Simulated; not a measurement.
Rigid (101) slab of Si$_{2}$Mo, space group I4/mmm (No. 139):

```
CELL_PARAMETERS angstrom
3.19007 0.00000 0.00000
-1.59504 4.22346 0.00000
0.00000 0.00000 24.88707
ATOMIC_POSITIONS crystal
Si 0.42990 0.85980 0.34154
Mo 0.14263 0.28525 0.38131
Si 0.85536 0.71071 0.42108
Si 0.57253 0.14505 0.46023
Mo 0.28450 0.56908 0.49985
Si 0.99840 0.99676 0.54043
Si 0.71355 0.42693 0.57997
Mo 0.42168 0.84385 0.61606
Si 0.13191 0.26250 0.65225
```

Theory: DFT PBEsol, scalar-relativistic, plane waves, PAW. Cutoff 420 eV; k points 10×7×1 on the computed 10-atom cell (Γ-centred); Gaussian smearing, width 0.10 eV; no spin polarisation. The cell repeats along c with a dipole correction in the vacuum.

An adatom of Pt is held over the places (i/4, j/4) of the 1×1 surface cell, counted from the highest atom (Si), and only its height relaxes; one adatom per 13.5 Å². 

Heights over the highest slab atom in Å:

```csv
i,j=0,j=1,j=2,j=3
0,2.15,1.83,1.41,1.81
1,1.99,1.83,1.52,1.58
2,1.63,1.46,1.40,1.58
3,1.99,1.46,1.19,1.81
```

Question: Among these places, where is the adatom most and least stable, and how far apart in energy?

Answer: Lowest at (i, j) = (3, 2); highest at (0, 0), 1.36 eV above. All energies in eV:

```
i j=0   j=1   j=2   j=3
0  1.36  0.73  0.49  0.83
1  1.15  0.73  0.55  0.33
2  0.33  0.32  0.48  0.33
3  1.15  0.32  0.00  0.83
```

Spin–orbit coupling is left out, which can shift energies with elements as heavy as these.

Wall-clock times, where recorded: PBEsol relaxation (17 runs, 9 to 10 atoms), 30 s to 2.3 min each on 2 to 4 threads of Intel Xeon 6975P-C (Granite Rapids); PBEsol cell relaxation (3 atoms), 3.2 min on one thread of Arm Neoverse N1. Each time covers all that its run computed. The hosts were shared with other jobs. The program was a development build.
